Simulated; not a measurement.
According to HSE06 in a plane-wave PAW code, YOF in the trigonal phase (R-3m; Y on 6c, O on 6c, F on 6c) relaxes to a = 3.791 Å, c = 18.932 Å. O has 4 nearest neighbours from 2.26 Å (tetrahedral); F has 4 nearest neighbours from 2.43 Å (tetrahedral).

The Kohn–Sham gap is 6.65 eV (smallest direct gap 6.65 eV).

An equation-of-state fit gives a bulk modulus of 136 GPa. Bader charges are Y +2.32, O -1.46, F -0.86 e.

The workflow started from a Materials Project entry (that database holds measured and hypothetical structures alike); the Crystallography Open Database files this formula in space group No. 166, but the cells were not matched. Whether it is the stable phase at ambient conditions was not checked. Symmetry was held in the HSE06 relaxation; its stability against distortions is not shown here. The run is not spin-polarised. The hybrid was solved on a coarse mesh, the path and, where they were found, the r²SCAN edge points; its band edges are the extreme levels among these. Scalar-relativistic: spin–orbit coupling is off unless named, which matters more the heavier the elements.

Potentials: the later of the program's two PAW sets.
